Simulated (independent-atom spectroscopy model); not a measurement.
Calculated for a thin film: kinematic factor at the mean atomic weight, Rutherford cross section in the laboratory frame with L'Ecuyer screening, area = atoms × cross section. Energy loss, isotope splitting and nuclear resonances are left out, resolution is ideal, and atoms about as light as the ion give no peak. Conditions: 3 MeV ⁷Li ions, scattering angle 160°.

Problem. Which composition gives this spectrum?

```tsv
energy (keV)	relative intensity
2322	11.0
2366	100.0
2470	35.0
```

In this model the signal per atom, relative to the largest, is 0.629 for the peak at 2322, 0.714 for the peak at 2366, 1.00 for the peak at 2470.

A. Ce₂In₅Pd₄
B. Ce₂In₈Pd
C. CeIn₄Pd₂
D. CeInPd₂

Solution. B. Assignments: 2322 Pd, 2366 In, 2470 Ce. Intensity over signal per atom gives Pd 11.0/0.629 ≈ 18, In 100.0/0.714 ≈ 140, Ce 35.0/1.00 ≈ 35, in the ratio 1 : 8 : 2.
